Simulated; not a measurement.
A starting guess for TaRu:

```
CELL_PARAMETERS angstrom
      3.18700     0.00000     0.00000
      0.00000     3.18700     0.00000
      0.00000     0.00000     3.18700
ATOMIC_POSITIONS crystal
  Ru 0.00000 0.00000 0.00000
  Ta 0.50000 0.50000 0.50000
```

What pressure does r²SCAN in a plane-wave PAW code find here?

-7.6 GPa.

Cell and atoms are relaxed under the start's symmetry. What changes?

The volume shrinks by 2.9 % and the energy changes by -12 meV/atom; space group Pm-3m. Structure at the end of this first relaxation, on a coarse k-mesh:
```
CELL_PARAMETERS angstrom
      3.15549     0.00000     0.00000
      0.00000     3.15549     0.00000
      0.00000     0.00000     3.15549
ATOMIC_POSITIONS crystal
  Ru 0.00000 0.00000 0.00000
  Ta 0.50000 0.50000 0.50000
```

The workflow started from an entry of the Crystallography Open Database (COD), which files this formula under 2 space groups. Its standing as an ambient phase is unchecked. The r²SCAN relaxation kept the symmetry of its start; its stability against distortions is not shown here. No spin polarisation was allowed. Spin–orbit coupling is left out wherever it is not named.

Potentials: the later of the program's two PAW sets.
